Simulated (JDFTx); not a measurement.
MoC(0001) slab cut from bulk MoC (space group P-6m2, indices of the conventional cell, lattice of the Materials Project entry mp-2305, not re-optimised): 7 atoms in 7 planes, a 1x1 cell of 7.34 Å² (|a| = 2.912, |b| = 2.912 Å), 8.5 Å between the outermost planes, C outermost, slab composition Mo3C4, cell height 24.5 Å, 8×8×1 k mesh, Fermi smearing 0.01 Ha, no spin polarisation. Whether this polymorph is the ambient one wasn't checked.

Computed with a modified build of JDFTx: PBE, GBRV ultrasoft potentials, plane waves to 20/100 Ha. Vacuum. The outer atoms relax from bulk positions, keeping the cell's symmetry; the lattice is not PBE's own optimum in this code, and that strain can shift the moves by a few hundredths of an ångström. Input:

```
lattice \
  5.5028633131 -2.7514316565 0.0000000000 \
  0.0000000000 4.7656194334 0.0000000000 \
  0.0000000000 0.0000000000 46.2982900533
coords-type Lattice
ion C 0.6666666670 0.3333333330 -0.1726763270 1
ion C 0.6666666670 0.3333333330 -0.0575587760 0
ion C 0.6666666670 0.3333333330 0.0575587760 0
ion C 0.6666666670 0.3333333330 0.1726763270 1
ion Mo 0.0000000000 0.0000000000 -0.1151175510 0
ion Mo 0.0000000000 0.0000000000 0.0000000000 0
ion Mo 0.0000000000 0.0000000000 0.1151175510 0
ion-species pseudo/c_pbe_v1.2.upf
ion-species pseudo/mo_pbe_v1.upf
elec-cutoff 20 100
elec-ex-corr gga-PBE
coulomb-interaction Slab 001
coulomb-truncation-embed 0 0 0
kpoint-folding 8 8 1
elec-smearing Fermi 0.01
lcao-params 10
elec-n-bands 42
electronic-scf nIterations 100 energyDiffThreshold 1e-07
ionic-minimize nIterations 10 energyDiffThreshold 1e-5 knormThreshold 4e-4
dump-name vac.$VAR
dump End State Ecomponents EigStats BandEigs Forces ElecDensity IonicPositions Fillings Kpoints Dtot
```

### Question
How far do the free atoms of the upper face move along the normal, and how much energy is released?

### Answer
C (atom 4) -0.31 Å (positive: outward). The free energy falls by 1.335 eV per cell, 1456 mJ/m².
